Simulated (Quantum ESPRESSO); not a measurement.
Field gradients of LiNO3 from PBE PAW (JTH datasets; density from pw.x of a modified build of Quantum ESPRESSO, gradients reconstructed from it by a script). The input of pw.x:

```
&CONTROL
  calculation = 'scf'
  prefix = 'x'
  pseudo_dir = './pseudo'
  outdir = './out'
  tprnfor = .true.
/
&SYSTEM
  ibrav = 0
  nat = 10
  ntyp = 3
  ecutwfc = 50
  ecutrho = 200
  occupations = 'fixed'
  nbnd = 30
/
&ELECTRONS
  conv_thr = 1e-11
/
ATOMIC_SPECIES
Li 6.940 Li.GGA_PBE-JTH.UPF
N 14.007 N.GGA_PBE-JTH.UPF
O 15.999 O.GGA_PBE-JTH.UPF
CELL_PARAMETERS angstrom
    2.327500161380     1.343782844712     4.945173000000
   -2.327500161380     1.343782844712     4.945173000000
   -0.000000000000    -2.687565689424     4.945173000000
ATOMIC_POSITIONS crystal
Li     0.000000000000     0.000000000000     0.000000000000
Li     0.500000000000     0.500000000000     0.500000000000
N      0.250000000000     0.250000000000     0.250000000000
N      0.750000000000     0.750000000000     0.750000000000
O      0.520230000000     0.979770000000     0.250000000000
O      0.479770000000     0.020230000000     0.750000000000
O      0.250000000000     0.520230000000     0.979770000000
O      0.750000000000     0.479770000000     0.020230000000
O      0.979770000000     0.250000000000     0.520230000000
O      0.020230000000     0.750000000000     0.479770000000
K_POINTS automatic
6 6 6 0 0 0
```
The geometry is a computed Materials Project entry, not a measured one. It is LiNO3 in R-3c; whether this form has been observed was not checked. Stability against distortions was not tested.

Vzz is the sum of three terms, each taken along its main axis: the smooth valence density, the ions (nucleus and frozen core) with the augmentation charges of all other spheres, and the all-electron minus smooth density in the atom's own sphere. The split hangs on the datasets.  Cores are frozen. Against all-electron runs on small test molecules, this scheme's |Vzz| missed by under 1 % on N, −2 to +6 % on O.

| site | smooth valence density | ions and other spheres | own sphere | Vzz (a.u.) |
|---|---|---|---|---|
| N (atoms 3, 4) | 1.112 | -1.128 | [?] | [?] |
| O (atoms 5, 6, 7, 8, 9, 10) | -0.264 | 0.806 | [?] | [?] |

Q: Fill in the missing entries.

A: 
- N (atoms 3, 4), own sphere: -0.033
- N (atoms 3, 4), Vzz (a.u.): -0.049
- O (atoms 5, 6, 7, 8, 9, 10), own sphere: 1.663
- O (atoms 5, 6, 7, 8, 9, 10), Vzz (a.u.): 2.205
